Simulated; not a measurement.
**Screening candidate structures of YbIr4**

Level of theory: DFT PBE, scalar-relativistic, plane waves, PAW. Each cell gets a short relaxation within its symmetry: 420 eV, a coarse mesh through Γ, smearing of 0.2 eV, at most 16 steps to 0.08 eV/Å and 0.8 GPa. No spin polarisation. Energies are free energies per atom, good to about 0.1 eV/atom between metallic cells, end volumes are rough, and groups of ends are read at 0.1 Å.

The candidates are structure types from databases with the species swapped, elements ordered on the sites of database types, cells proposed by chemical analogy and random cells on Wyckoff sites, with guessed sizes.

| # | made from | sites | V start (Å³/atom) |
| --- | --- | --- | --- |
| 1 | Co4H cell (P-3m1) | Yb 1a; Ir 2d, 2d | 14.4 |
| 2 | proposed by analogy (F-43m) | Yb 4a; Ir 16e | 16.1 |
| 3 | random sites (I4/mmm) | Yb 2b; Ir 8h | 15.9 |
| 4 | random sites (Pm-3m) | Yb 1b; Ir 3d, 1a | 15.8 |
| 5 | random sites (P6/mmm) | Yb 1a; Ir 2d, 2e | 19.8 |
| 6 | proposed by analogy (P-6m2) | Yb 1a; Ir 1c, 3k | 15.3 |
| 7 | random sites (P4/mmm) | Yb 1b; Ir 4i | 18.3 |
| 8 | CaGa4 cell (C2/m) | Yb 2a; Ir 4i, 4h | 16.1 |
| 9 | ordering on the Si type (P6_3/mmc) | Yb 2c; Ir 4f, 4f | 16.1 |
| 10 | random sites (P4/mmm) | Yb 1d; Ir 4k | 17.4 |
| 11 | proposed by analogy (I4/mmm) | Yb 2a; Ir 4e, 4e | 15.3 |
| 12 | OsCl4 cell (Cmmm) | Yb 2a; Ir 4g, 4j | 15.6 |
| 13 | random sites (Pm-3m) | Yb 1a; Ir 3d, 1b | 18.9 |
| 14 | ordering on the Hf type (R-3m) | Yb 3b; Ir 6c, 6c | 16.1 |
| 15 | proposed by analogy (I4/m) | Yb 2a; Ir 8h | 15.3 |
| 16 | random sites (R-3m) | Yb 3b; Ir 6c, 6c | 18.2 |
| 17 | SrAl4 cell (I4/mmm) | Yb 2a; Ir 4d, 4e | 18.9 |
| 18 | random sites (P3m1) | Yb 1a; Ir 3d, 1a | 17.3 |
| 19 | random sites (R-3m) | Yb 3a; Ir 9e, 3b | 15.9 |
| 20 | random sites (P-6m2) | Yb 1a; Ir 1d, 2h, 1c | 18.9 |
| 21 | random sites (P6/mmm) | Yb 1a; Ir 3g, 1b | 17.9 |
| 22 | random sites (P4/mmm) | Yb 1b; Ir 1a, 2f, 1c | 18.5 |
| 23 | random sites (Pm-3m) | Yb 1a; Ir 3c, 1b | 19.0 |
| 24 | random sites (P6/mmm) | Yb 1b; Ir 3g, 1a | 16.3 |
| 25 | proposed by analogy (I4/mmm) | Yb 2a; Ir 4d, 4e | 15.3 |
| 26 | AlAu4 cell (C2/m) | Yb 2a; Ir 4i, 4i | 15.1 |
| 27 | random sites (Pm-3m) | Yb 1b; Ir 3c, 1a | 19.3 |
| 28 | NbF4 cell (I4/mmm) | Yb 2a; Ir 4c, 4e | 17.5 |
| 29 | YbAu4 cell (I4/m) | Yb 2a; Ir 8h | 15.0 |

**Question.** Which candidates end lowest after the short relaxation, and how do the others rank?

**Answer.** The lowest end has space group I4/mmm (No. 139) and 18.2 Å³/atom; candidates 8, 17 and 25 all fall into it. The lowest start before relaxing, candidate 17, is one of them. 3 other ends lie within 0.1 eV/atom of it, so the top isn't resolved yet.

```
 #  E start (eV/atom)  E end (eV/atom)  end group  V end (Å³/atom)       finished  same end as
17               0.08             0.00     I4/mmm             18.2            yes            -
25               0.74             0.00     I4/mmm             18.1            yes           17
 6               0.88             0.01      P-6m2             19.3            yes            -
 8               0.39             0.01     I4/mmm             18.1            yes           17
15               0.09             0.02       I4/m             16.2            yes            -
29               0.11             0.02       I4/m             16.2            yes           15
11               0.48             0.07     I4/mmm             16.1            yes            -
 2               0.93             0.20      F-43m             20.2            yes            -
26               1.00             0.26       R-3m             15.9            yes            -
 9               0.34             0.26   P6_3/mmc             15.9            yes            -
14               0.37             0.26       R-3m             17.0            yes            -
16               3.47             0.26       R-3m             17.0            yes           14
 1               3.51             0.30      P-3m1             16.1            yes            -
21               2.91             0.49     P6/mmm             24.6            yes            -
 3               1.82             0.53     I4/mmm             20.7            yes            -
 7               3.21             0.54     P4/mmm             19.4            yes            -
19               2.42             0.55       R-3m             21.0  stopped early            -
12               5.87             0.79       Cmmm             19.3            yes            -
 5               1.62             0.81     P6/mmm             24.0            yes            -
22               2.21             0.95     P4/mmm             26.5            yes            -
23               1.31             1.09      Pm-3m             21.9            yes            -
 4               2.51             1.09      Pm-3m             21.9            yes           23
10               1.69             1.15     P4/mmm             21.2            yes            -
28               3.66             1.35     I4/mmm             19.2            yes            -
18              18.60             1.42       P3m1             36.1  stopped early            -
24               5.18             1.95     P6/mmm             24.3            yes            -
20               7.85             2.16      P-6m2             33.9            yes            -
27               2.65             2.60      Pm-3m             20.9            yes            -
13               2.67             2.60      Pm-3m             20.9            yes           27
```

Energies count from the lowest end; groups are read at 0.1 Å. Cells stopped early, at the step cap or the time limit, are upper bounds. Ends are matched loosely, so a merged end can be a slightly distorted copy, and ends listed apart can be strained forms of one structure.

Spin–orbit coupling, which can matter for Ir, is left out. A magnetic state wasn't ruled out in cells without spin, among them I4/mmm at 18.2 Å³/atom, P-6m2, I4/m, I4/mmm at 16.1 Å³/atom. The 4f shell of Yb is treated without a Hubbard U. The runs shown took about 11 CPU minutes on AMD EPYC 9R45 96-Core Processor (Zen 5), a shared host. Some types were kept out of the candidates beforehand, so the set may lack a known form.
